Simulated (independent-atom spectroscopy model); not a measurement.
# KV₃O₈: ion backscattering

Material: KV₃O₈, density 3.334 g/cm³ (from a DFT-relaxed cell). Simulated ion backscattering from a thin film (Rutherford cross sections with L'Ecuyer screening, mean atomic weights, no energy loss or resonances); ideal resolution, and atoms about as light as the ion give no peak.

Conditions: 2 MeV ⁴He ions, scattering angle 120°.

```tsv
energy (keV)	assignment	relative intensity	kinematic factor	cross section (b/sr)
927	O	30.3	0.4635	0.137
1469	K	22.7	0.7347	0.820
1579	V	100.0	0.7896	1.21
```

Question: How do the shares of the listed intensity compare with the atomic fractions?

Answer: V: 65.4 % of the intensity, 25.0 % of the atoms; O: 19.8 % of the intensity, 66.7 % of the atoms; K: 14.8 % of the intensity, 8.3 % of the atoms. The Rutherford cross section grows roughly as Z².
